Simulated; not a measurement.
An input:

Input:
```yaml
crystal:
  lattice:
    - [1.9970331709, -4.9465208035, 0.0]
    - [1.9970331709, 4.9465208035, 0.0]
    - [0.0, 0.0, 3.660737171]
  atoms:
    - { symbol: Sc, position: [0.139108193, 0.860891807, 0.75] }
    - { symbol: Sc, position: [0.860891807, 0.139108193, 0.25] }
    - { symbol: Si, position: [0.4191890491, 0.5808109509, 0.75] }
    - { symbol: Si, position: [0.5808109509, 0.4191890491, 0.25] }
kpoints:
  mp_grid: { grid: [11, 11, 11] }
  band_path:
    path:
      - [[0.0, 0.0, 0.0], [-0.5, 0.5, 0.0], [-0.2907484305, 0.7092515695, 0.0]]  # Γ-Y-C_0
      - [[0.2907484305, 0.2907484305, 0.0], [0.0, 0.0, 0.0], [0.0, 0.0, 0.5], [0.2907484305, 0.2907484305, 0.5]]  # Σ_0-Γ-Z-A_0
      - [[-0.2907484305, 0.7092515695, 0.5], [-0.5, 0.5, 0.5], [-0.5, 0.5, 0.0]]  # E_0-T-Y
      - [[0.0, 0.0, 0.0], [0.0, 0.5, 0.0], [0.0, 0.5, 0.5], [0.0, 0.0, 0.5], [-0.5, 0.5, 0.5]]  # Γ-S-R-Z-T
    npoints: 10
hamiltonian:
  xc: r2scan
  pseudopotentials: { kind: paw }
scf:
  n_extra_bands: 8
  convergence: { dr2_threshold: 0.0000000001 }
  occupations: { method: gaussian, width: 0.05 }
checkpoint: { write: metal.run }
output:
  forces: true
  stress: true
  eigenvalues: true
  cutoff_correction: 700 eV
  dos:
    e_range: [-15.0, 12.0]
    de: 0.05
    nscf_kmesh: { grid: [17, 17, 17] }
    projected: { site_lists: { cell: [Sc, Si] } }
```

### Question
How many symmetry operations and irreducible k-points will the run report?

### Answer
8 operations, 216 of 1331 k-points.

### Question
With a cutoff of 500 eV, how many plane waves at Γ?

### Answer
1849.

It took about 120 core-seconds (a rough figure) on shared server cores.

Space group Cmcm. The first step of the workflow began from a Materials Project structure, measured or hypothetical; the Crystallography Open Database copy checked does not list it. Whether it is the stable phase at ambient conditions was not checked. Symmetry was held in the r²SCAN relaxation; of distortions, only those at the zone centre were tested. No spin polarisation was allowed.

Potentials: the later of the program's two PAW sets.

The program is a plane-wave DFT code.
